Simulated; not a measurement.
Si in space group Cmcm (No. 63; Si on 8f, Si on 8f, Si on 8f) under volume change, the unnamed program at the PBEsol level (PAW), shape and atoms relaxed at each volume.

| V (Å³/atom) | E − E(relaxed) (meV/atom) | P (GPa) | gap on the k-mesh (eV) |
|---|---|---|---|
| 19.620 | 51.7 | 9.24 | 0.21 |
| 20.267 | [?] | [?] | [?] |
| 20.914 | 5.2 | 2.63 | 0.34 |
| 21.561 | 0.0 | 0.00 | 0.40 |
| 22.207 | [?] | [?] | [?] |
| 22.854 | 17.7 | -4.16 | 0.50 |
| 23.501 | 37.9 | -5.79 | 0.55 |

Problem. Fill in the missing entries.

Solution. 
- 20.267, E − E(relaxed) (meV/atom): 21.8
- 20.267, P (GPa): 5.69
- 20.267, gap on the k-mesh (eV): 0.27
- 22.207, E − E(relaxed) (meV/atom): 4.7
- 22.207, P (GPa): -2.25
- 22.207, gap on the k-mesh (eV): 0.45

Problem. What does a third-order Birch–Murnaghan fit give for V₀, B₀ and B′?

Solution. V₀ = 21.56 Å³/atom, B₀ = 80.5 GPa, B′ = 4.2.

Problem. How does the gap respond to pressure near equilibrium?

Solution. dE_g/d ln V ≈ 1.9 eV, so dE_g/dP = −(dE_g/d ln V)/B₀ ≈ -23 meV/GPa (for the gap sampled on this mesh).

The workflow started from a Materials Project entry (that database holds measured and hypothetical structures alike); the Crystallography Open Database copy checked does not list it. It is not the phase usual at ambient conditions (space group No. 227). The cell was relaxed with PBEsol under the symmetry of its start; whether a distortion lowers the energy is not shown.

Potentials: the earlier of the program's two PAW sets. The files were generated under PBE; for other functionals the program regenerates the frozen cores, and for LDA and PBEsol the local potential too.
